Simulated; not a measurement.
TiO$_{2}$ (anatase), relaxed and computed with several functionals (plane waves, PAW).

```json
[
 {"functional": "PBE", "a (Å)": "?", "c (Å)": "?", "V (Å³/atom)": "?", "gap (eV)": "?"},
 {"functional": "HSE06", "a (Å)": "3.761", "c (Å)": "9.586", "V (Å³/atom)": "11.30", "gap (eV)": "3.71"},
 {"functional": "PBEsol", "a (Å)": "3.770", "c (Å)": "9.552", "V (Å³/atom)": "11.31", "gap (eV)": "2.11"},
 {"functional": "r²SCAN", "a (Å)": "3.778", "c (Å)": "9.583", "V (Å³/atom)": "11.40", "gap (eV)": "2.53"}
]
```

Q: Fill in the missing entries.

A: 
- PBE, a (Å): 3.799
- PBE, c (Å): 9.698
- PBE, V (Å³/atom): 11.66
- PBE, gap (eV): 2.12

All cells were relaxed under the symmetry of their starts (and spin orders); stability against distortions was not tested throughout. Rows with no word on spin ran without spin polarisation.

Potentials: the later of the program's two PAW sets.

The program is a plane-wave DFT code.
